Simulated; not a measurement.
SiGe in space group Pmma (No. 51; Si on 2e, Ge on 2f) at seven volumes, DFT-PBEsol with PAW potentials, shape and atoms relaxed at each. One row is withheld.

```
V (Å³/atom)  P (GPa)
-----------  -------
19.372          9.46
20.011          5.78
20.650          2.65
21.288          0.00
21.927         -2.25
22.565         -4.15
23.204             ?
```

Q: Fit the shown pressures and predict the withheld one.

A: P = (3/2)B₀(x^(7/2) − x^(5/2))[1 + (3/4)(B′ − 4)(x − 1)] with x = (V₀/V)^(2/3). Least squares on the six rows gives V₀ = 21.289 Å³/atom, B₀ = 81.2 GPa, B′ = 4.46. At V = 23.204, x = 0.9442 and P = -5.77 GPa. The run itself gave -5.75 GPa.

The start of the workflow was typed in or built on a structure type; neither database checked (COD, Materials Project) lists it. Its standing as an ambient phase is unchecked. The cell was relaxed with PBEsol under the symmetry of its start; of distortions, only those at the zone centre were tested.

Potentials: the earlier of the program's two PAW sets. The files were generated under PBE; for other functionals the program regenerates the frozen cores, and for LDA and PBEsol the local potential too.
